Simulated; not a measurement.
**CaSb₂Te₃: computed property card**

CaSb₂Te₃:
```cif
data_CaSb2Te3
_chemical_formula_sum 'Te3 Sb2 Ca1'
_space_group_name_H-M_alt 'P 1'
_space_group_IT_number 1
_cell_length_a 4.72443
_cell_length_b 4.72443
_cell_length_c 9.54011
_cell_angle_alpha 90.000
_cell_angle_beta 90.000
_cell_angle_gamma 120.000
loop_
_space_group_symop_operation_xyz
  'x, y, z'
loop_
_atom_site_label
_atom_site_type_symbol
_atom_site_fract_x
_atom_site_fract_y
_atom_site_fract_z
_atom_site_occupancy
Te1 Te 0.33333 0.66667 0.67417 1
Sb1 Sb 0.66667 0.33333 0.84605 1
Te2 Te 0.00000 0.00000 0.00000 1
Sb2 Sb 0.33333 0.66667 0.15395 1
Te3 Te 0.66667 0.33333 0.32583 1
Ca1 Ca 0.00000 0.00000 0.50000 1
```

Space group P-3m1 (No. 164); conventional cell a = b = 4.7244 Å, c = 9.5401 Å, α = β = 90.00°, γ = 120.00°.

Method: plane-wave PAW PBE+D3(BJ). Structure relaxed to zero pressure with the same functional. Other levels are named where they apply.

**Cell and energy**

```json
{
 "volume_per_atom": "30.73 Å³",
 "density": "6.00 g/cm³",
 "Formation energy from the elements (no fitted shifts)": "-0.41 eV/atom"
}
```

**Electronic structure**

```json
{
  "electronic_character": "metallic (no gap)",
  "Density of states at the Fermi level": "0.63 states/eV per atom (mean over ±0.08 eV)",
  "Gap with spin–orbit coupling": "none (metallic)"
}
```

**Phonons**

```json
{
  "highest_zone_centre_frequency": "146 cm⁻¹",
  "zone_centre_stability": "no imaginary mode at Γ"
}
```

**Charges**

```json
{
  "bader_charges": "Te -0.90 to -0.33, Sb +0.36, Ca +1.39 e"
}
```

A made-up cell: these elements were put on the sites of a structure type; neither database checked (COD, Materials Project) lists it. Its standing as an ambient phase is unchecked. The cell was relaxed with PBE+D3(BJ) under the symmetry of its start. As this level gives no gap, phonon frequencies hold no LO–TO term and depend on the k-mesh and smearing (Fermi–Dirac, 0.1 eV here). The references are the lowest solids computed at this level, not always the standard phases. Scalar-relativistic: spin–orbit coupling is off unless named, which matters more the heavier the elements.

Potentials: the later of the program's two PAW sets.
